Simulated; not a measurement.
Input:

Input:
```yaml
crystal:
  lattice:
    - [2.5816058095, -4.3476332105, 0.0]
    - [2.5816058095, 4.3476332105, 0.0]
    - [0.0, 0.0, 5.0424094932]
  atoms:
    - { symbol: In, position: [0.843943446, 0.156056554, 0.9170985457] }
    - { symbol: In, position: [0.343943446, 0.656056554, 0.5829014543] }
    - { symbol: In, position: [0.156056554, 0.843943446, 0.0829014543] }
    - { symbol: In, position: [0.656056554, 0.343943446, 0.4170985457] }
kpoints:
  mp_grid: { grid: [9, 9, 8] }
basis: { xc_grid: 2 }
hamiltonian:
  xc: pbesol
  pseudopotentials: { paw: { folder: ./paw }, kind: paw }
scf:
  occupations: { method: gaussian, width: 0.1 }
relax:
  f_tol: 0.002
  max_steps: 60
  cell: { stress_tol: 0.008 }
output: { eigenvalues: true }
```

Output (shortened):

```
Pseudopotential: In, paw, valence charge 13
Functional definition: PBEsol
Crystal: 4 atoms, lattice volume = 113.191 Å³
Basis set: ecut = 420 eV, 2199 PW (Γ), exchange–correlation on 72×72×72 points (8 copies of the dense FFT grid, shifted against one another)
Bands: 32, of which v1, the nominal top of the filled ones, is band 26 counted from 1 (25 counted from 0)
Symmetry: 8 space group operations
Space group: Cmce (ITA 64), of the structure as read, at distance tolerance 4.8e-5 Å
k-points: 125 of 648
SCF iter   1: F=—  HF=-22101.732142 eV  |F-HF|=—  |Δ(HF+E_count)|=         —  Δρ=1.98e-2  dr2=4.71e-1  ethr=3.10e-3  ⟨swp⟩=6.4  Hψ=16479  notcnv=0
preconditioner: auto → Kerker (q_TF=auto, 2.397 Å⁻¹)
SCF iter   2: F=—  HF=-22101.602804 eV  |F-HF|=—  |Δ(HF+E_count)|=   1.29e-1  Δρ=1.21e-2  dr2=1.45e-1  ethr=9.06e-4  ⟨swp⟩=3.0  Hψ=8367  notcnv=0  defer=175
SCF iter   3: F=—  HF=-22101.593310 eV  |F-HF|=—  |Δ(HF+E_count)|=   9.49e-3  Δρ=3.89e-3  dr2=1.70e-2  ethr=2.79e-4  ⟨swp⟩=3.0  Hψ=7234  notcnv=0  defer=175
SCF iter   4: F=—  HF=-22101.591970 eV  |F-HF|=—  |Δ(HF+E_count)|=   1.34e-3  Δρ=5.99e-4  dr2=1.02e-3  ethr=3.27e-5  ⟨swp⟩=2.0  Hψ=6951  notcnv=0  defer=175
SCF iter   5: F=—  HF=-22101.591936 eV  |F-HF|=—  |Δ(HF+E_count)|=   3.36e-5  Δρ=1.97e-4  dr2=1.17e-4  ethr=1.96e-6  ⟨swp⟩=2.0  Hψ=4536  notcnv=0  defer=175
SCF iter   6: F=—  HF=-22101.591936 eV  |F-HF|=—  |Δ(HF+E_count)|=   3.39e-7  Δρ=3.88e-5  dr2=2.19e-6  ethr=2.25e-7  ⟨swp⟩=2.0  Hψ=4553  notcnv=0  defer=175
SCF iter   7: F=—  HF=-22101.591941 eV  |F-HF|=—  |Δ(HF+E_count)|=   5.77e-6  Δρ=8.80e-6  dr2=9.93e-8  ethr=1.92e-10  ⟨swp⟩=7.9  Hψ=19474  notcnv=0
SCF iter   8: F=-22101.591941 eV  HF=-22101.591941 eV  |F-HF|=8.91e-10  |Δ(HF+E_count)|=   4.15e-8  Δρ=1.66e-6  dr2=3.54e-9  ethr=1.91e-10  ⟨swp⟩=2.1  Hψ=12329  notcnv=0
SCF 1 converged in 8 iterations: F = -22101.591941 eV  dr2 = 3.54e-9
relax step   1: F+E_penalty+E_count = -22101.59194136 eV  Δ(F+E_penalty+E_count) = +0.000e0 eV  max|allowed force component| = 7.589e-3 eV/Å  Δτ_max = 0.0000 Å  P = -0.038 GPa  Ω = 113.191 Å³  (8 SCF iters, dr2 threshold 1.00e-7 eV, accepted)
Crystal: 4 atoms, lattice volume = 113.099 Å³
Basis set: ecut = 420 eV, 2191 PW (Γ), exchange–correlation on 72×72×72 points (8 copies of the dense FFT grid, shifted against one another)
iter 1 solved again at ethr=2.12e-7 eV; its pass at ethr=3.10e-3 eV (dr2=1.10e-4 eV) is discarded
SCF iter   1: F=—  HF=-22101.592266 eV  |F-HF|=—  |Δ(HF+E_count)|=         —  Δρ=2.73e-4  dr2=6.61e-5  ethr=2.12e-7  ⟨swp⟩=3.0  Hψ=20206  notcnv=0
preconditioner: auto → Kerker (q_TF=auto, 2.397 Å⁻¹)
SCF iter   2: F=—  HF=-22101.592262 eV  |F-HF|=—  |Δ(HF+E_count)|=   3.68e-6  Δρ=1.68e-4  dr2=2.77e-5  ethr=1.27e-7  ⟨swp⟩=1.0  Hψ=4000  notcnv=0
SCF iter   3: F=—  HF=-22101.592257 eV  |F-HF|=—  |Δ(HF+E_count)|=   4.85e-6  Δρ=1.80e-5  dr2=3.50e-7  ethr=5.32e-8  ⟨swp⟩=2.5  Hψ=6313  notcnv=0
SCF iter   4: F=—  HF=-22101.592257 eV  |F-HF|=—  |Δ(HF+E_count)|=   7.32e-8  Δρ=7.49e-6  dr2=6.12e-8  ethr=8.58e-11  ⟨swp⟩=5.2  Hψ=16958  notcnv=0
SCF iter   5: F=-22101.592257 eV  HF=-22101.592257 eV  |F-HF|=4.26e-10  |Δ(HF+E_count)|=   1.40e-8  Δρ=1.44e-6  dr2=3.87e-9  ethr=8.58e-11  ⟨swp⟩=4.1  Hψ=11993  notcnv=0
SCF 2 converged in 5 iterations: F = -22101.592257 eV  dr2 = 3.87e-9
relax step   2: F+E_penalty+E_count = -22101.59225707 eV  Δ(F+E_penalty+E_count) = -3.157e-4 eV  max|allowed force component| = 4.658e-3 eV/Å  Δτ_max = 0.0055 Å  P = +0.004 GPa  Ω = 113.099 Å³  energy of the carried Pulay correction = +1.081e-5 eV  (5 SCF …
Crystal: 4 atoms, lattice volume = 113.107 Å³
iter 1 solved again at ethr=3.04e-8 eV; its pass at ethr=3.10e-3 eV (dr2=1.58e-5 eV) is discarded
SCF iter   1: F=—  HF=-22101.592298 eV  |F-HF|=—  |Δ(HF+E_count)|=         —  Δρ=1.35e-4  dr2=1.24e-5  ethr=3.04e-8  ⟨swp⟩=3.0  Hψ=20030  notcnv=0
preconditioner: auto → Kerker (q_TF=auto, 2.397 Å⁻¹)
SCF iter   2: F=—  HF=-22101.592304 eV  |F-HF|=—  |Δ(HF+E_count)|=   5.54e-6  Δρ=7.83e-5  dr2=4.89e-6  ethr=2.39e-8  ⟨swp⟩=1.0  Hψ=4000  notcnv=0
SCF iter   3: F=—  HF=-22101.592301 eV  |F-HF|=—  |Δ(HF+E_count)|=   2.55e-6  Δρ=8.43e-6  dr2=1.06e-7  ethr=9.41e-9  ⟨swp⟩=2.2  Hψ=6969  notcnv=0
SCF iter   4: F=—  HF=-22101.592301 eV  |F-HF|=—  |Δ(HF+E_count)|=   7.24e-9  Δρ=3.27e-6  dr2=1.51e-8  ethr=2.03e-10  ⟨swp⟩=2.6  Hψ=7334  notcnv=0
SCF iter   5: F=—  HF=-22101.592301 eV  |F-HF|=—  |Δ(HF+E_count)|=   2.17e-9  Δρ=7.95e-7  dr2=1.63e-9  ethr=2.89e-11  ⟨swp⟩=2.0  Hψ=4641  notcnv=0
SCF iter   6: F=-22101.592301 eV  HF=-22101.592301 eV  |F-HF|=5.46e-11  |Δ(HF+E_count)|=  1.24e-10  Δρ=3.60e-7  dr2=2.28e-10  ethr=2.61e-12  ⟨swp⟩=4.3  Hψ=12372  notcnv=0
SCF 3 converged in 6 iterations: F = -22101.592301 eV  dr2 = 2.28e-10
relax step   3: F+E_penalty+E_count = -22101.59230110 eV  Δ(F+E_penalty+E_count) = -4.403e-5 eV  max|allowed force component| = 2.273e-3 eV/Å  Δτ_max = 0.0034 Å  P =  0.000 GPa  Ω = 113.107 Å³  energy of the carried Pulay correction = +9.850e-6 eV  (6 SCF …
Crystal: 4 atoms, lattice volume = 113.108 Å³
iter 1 solved again at ethr=5.27e-9 eV; its pass at ethr=3.10e-3 eV (dr2=2.74e-6 eV) is discarded
SCF iter   1: F=—  HF=-22101.592304 eV  |F-HF|=—  |Δ(HF+E_count)|=         —  Δρ=6.81e-5  dr2=2.46e-6  ethr=5.27e-9  ⟨swp⟩=3.0  Hψ=19951  notcnv=0
preconditioner: auto → Kerker (q_TF=auto, 2.397 Å⁻¹)
SCF iter   2: F=—  HF=-22101.592309 eV  |F-HF|=—  |Δ(HF+E_count)|=   5.17e-6  Δρ=3.90e-5  dr2=9.83e-7  ethr=4.74e-9  ⟨swp⟩=1.0  Hψ=4000  notcnv=0
SCF iter   3: F=—  HF=-22101.592309 eV  |F-HF|=—  |Δ(HF+E_count)|=   1.08e-7  Δρ=3.43e-6  dr2=1.21e-8  ethr=1.89e-9  ⟨swp⟩=1.0  Hψ=4005  notcnv=0
SCF iter   4: F=—  HF=-22101.592309 eV  |F-HF|=—  |Δ(HF+E_count)|=   2.15e-9  Δρ=1.31e-6  dr2=1.51e-9  ethr=1.97e-12  ⟨swp⟩=6.0  Hψ=17190  notcnv=0
SCF iter   5: F=-22101.592309 eV  HF=-22101.592309 eV  |F-HF|=7.28e-12  |Δ(HF+E_count)|=   1.00e-9  Δρ=2.42e-7  dr2=1.01e-10  ethr=1.97e-12  ⟨swp⟩=4.0  Hψ=11776  notcnv=0
SCF 4 converged in 5 iterations: F = -22101.592309 eV  dr2 = 1.01e-10
relax step   4: F+E_penalty+E_count = -22101.59230915 eV  Δ(F+E_penalty+E_count) = -8.053e-6 eV  max|allowed force component| = 1.299e-3 eV/Å  Δτ_max = 0.0017 Å  P = +0.000 GPa  Ω = 113.108 Å³  energy of the carried Pulay correction = +9.685e-6 eV  (5 SCF …
Crystal: 4 atoms, lattice volume = 113.108 Å³
iter 1 solved again at ethr=2.00e-7 eV; its pass at ethr=3.10e-3 eV (dr2=1.04e-4 eV) is discarded
SCF iter   1: F=—  HF=-22101.592294 eV  |F-HF|=—  |Δ(HF+E_count)|=         —  Δρ=4.53e-6  dr2=2.55e-9  ethr=2.00e-7  ⟨swp⟩=3.6  Hψ=27855  notcnv=0
preconditioner: auto → Kerker (q_TF=auto, 2.397 Å⁻¹)
SCF iter   2: F=—  HF=-22101.592297 eV  |F-HF|=—  |Δ(HF+E_count)|=   3.20e-6  Δρ=2.36e-6  dr2=7.32e-10  ethr=4.90e-12  ⟨swp⟩=2.8  Hψ=8601  notcnv=0
SCF iter   3: F=—  HF=-22101.592297 eV  |F-HF|=—  |Δ(HF+E_count)|=   1.28e-8  Δρ=1.56e-7  dr2=1.52e-11  ethr=1.41e-12  ⟨swp⟩=2.8  Hψ=7315  notcnv=0
SCF iter   4: F=—  HF=-22101.592297 eV  |F-HF|=—  |Δ(HF+E_count)|=  7.28e-12  Δρ=5.09e-8  dr2=4.69e-12  ethr=1.00e-12  ⟨swp⟩=1.0  Hψ=4000  notcnv=0
SCF iter   5: F=-22101.592297 eV  HF=-22101.592297 eV  |F-HF|=0.00e0  |Δ(HF+E_count)|=    0.00e0  Δρ=1.64e-8  dr2=4.89e-13  ethr=1.00e-12  ⟨swp⟩=4.0  Hψ=15717  notcnv=0
SCF 5 converged in 5 iterations: F = -22101.592297 eV  dr2 = 4.89e-13
relax step   5: F+E_penalty+E_count = -22101.59229744 eV  Δ(F+E_penalty+E_count) = +1.172e-5 eV  max|allowed force component| = 1.297e-3 eV/Å  Δτ_max = 0.0000 Å  P = +0.000 GPa  Ω = 113.108 Å³  stress off target by 6.37e-3 GPa  SCF on the basis re-selected at …
basis re-selected at this cell: Δ(F+E_penalty+E_count) = +1.172e-5 eV, ΔP = +0.000 GPa vs the last step
the relaxation is at rest under the 8 symmetry operations that the run kept from its start: a minimum is not shown …
SCF converged after 5 iterations
Stability not checked: this state was not tested for a lower state beside it, because too few of the mixer's solves of this state at the end of the SCF gave a …
Free energy (F): -22101.592297 eV
Harris-Foulkes:  -22101.592297 eV  (|F-HF|=0.00e0)
Internal energy: -22101.586480 eV  (E = F + TS)
E sigma→0 (E₀):  -22101.589389 eV
Entropy (-TS):   -0.005818 eV (-1.454 meV/atom)
Fermi energy:    8.924652 eV
--- Per-component energies (eV) ---
  E_band       = -159.971958
  E_kinetic    = 872.277209
  E_local      = -4562.292622  (includes V_loc(G=0)·N_el)
  E_nonlocal   = 1311.354450
  E_hartree    = 1839.260965
  E_xc         = -569.266430
  E_vxc        = -361.325995  (∫ρ·V_xc dr)
  E_paw        = -16544.846168  (= ΣΔE_a)
  E_vpaw       = -1098.507478  (= ΣTr[D̂ρ^β])
  E_aug_tail   = 0.000533  (compensation charges beyond the density's cutoff)
  E_ewald      = -4449.018031
  E_core_change = 0.943614  (= ΣΔE_core)
  E_smearing   = -0.005818  (= −TS)
  E_closure    =  0.000000  (closes the sum)
  Σ components = -22101.592297   (vs F -22101.592297, Δ=0.00e0)
  [band-id]    e_kinetic+e_local+e_nonlocal+2·e_hartree+e_vxc+e_vpaw+e_augmentation_tail = -159.971973   (vs E_band -159.971958, Δ=-1.50e-5)
--- Forces (eV/Å), atoms counted from 1 ---
  atom   1  In     0.00000000    -0.00129665     0.00054357
  atom   2  In     0.00000000    -0.00129665    -0.00054357
  atom   3  In     0.00000000     0.00129665    -0.00054357
  atom   4  In     0.00000000     0.00129665     0.00054357
  max |Σ_I F_I| component: 2.78e-17 eV/Å
--- Stress (GPa, compression-positive) ---
        0.006372       0.000000       0.000000
        0.000000      -0.003111       0.000000
        0.000000       0.000000      -0.002974
  P = ⅓ Tr σ = 0.0001 GPa (0.001 kbar)
--- Band table (eV; the first three rows and the last of 125) ---
  k-point 0: bands = ["-5.8526", "-5.8435", "-5.8415", "-5.8077", "-5.7338", "-5.7001", "-5.6127", "-5.5641", "-5.5330", "-5.5276", "-5.5120", "-5.4961", "-5.4906", "-5.4250", "-5.4162", "-5.3309", "-5.2827", "-5.2461", "-5.2124", "-5.0987", "-0.3949", …
  k-point 1: bands = ["-5.8711", "-5.8311", "-5.8235", "-5.8122", "-5.7339", "-5.6976", "-5.6193", "-5.6007", "-5.5578", "-5.5258", "-5.4978", "-5.4826", "-5.4708", "-5.4270", "-5.4151", "-5.3134", "-5.2816", "-5.2444", "-5.2144", "-5.1049", "-0.2960", …
  k-point 2: bands = ["-5.8764", "-5.8232", "-5.8174", "-5.8012", "-5.7329", "-5.7023", "-5.6444", "-5.6037", "-5.5992", "-5.5714", "-5.4940", "-5.4597", "-5.4532", "-5.4138", "-5.3798", "-5.2828", "-5.2767", "-5.2421", "-5.2211", "-5.1242", "0.0009", …
  k-point 124: bands = ["-5.8970", "-5.8970", "-5.7795", "-5.7795", "-5.7497", "-5.7497", "-5.6773", "-5.6773", "-5.5643", "-5.5643", "-5.4156", "-5.4156", "-5.3820", "-5.3820", "-5.3415", "-5.3415", "-5.2553", "-5.2553", "-5.1893", "-5.1893", "2.4393", …
--- Relaxed structure (4 steps of the walk, 4 accepted, 1 SCFs on fresh bases) ---
  F+E_penalty+E_count = -22101.59229744 eV   max|allowed force component| = 1.297e-3 eV/Å   (the final SCF, on the basis selected at the relaxed cell)
  cell:  # Å, volume = 113.1084 Å³
    - [2.5852289665086725, -4.330816212005461, 0.0]
    - [2.5852289665086725, 4.330816212005461, 0.0]
    - [0.0, 0.0, 5.0512180068924835]
  atoms:
    - { symbol: In, position: [0.8437216942451535, 0.1562783057548467, 0.9151236154394985] }
    - { symbol: In, position: [0.34372169424515353, 0.6562783057548465, 0.5848763845605014] }
    - { symbol: In, position: [0.1562783057548467, 0.8437216942451535, 0.08487638456050146] }
    - { symbol: In, position: [0.6562783057548465, 0.34372169424515353, 0.41512361543949855] }
```

Cost: around 80 core-seconds (rough) on shared cores.

The start of the workflow was typed in or built on a structure type; neither database checked (COD, Materials Project) lists it. It is not the phase usual at ambient conditions (space group No. 139). Symmetry was held in the PBEsol relaxation; whether a distortion lowers the energy is not shown. Scalar-relativistic: spin–orbit coupling is off unless named, which matters more the heavier the elements.

Potentials: the earlier of the program's two PAW sets. The files were generated under PBE; for other functionals the program regenerates the frozen cores, and for LDA and PBEsol the local potential too.

The program is a plane-wave DFT code.
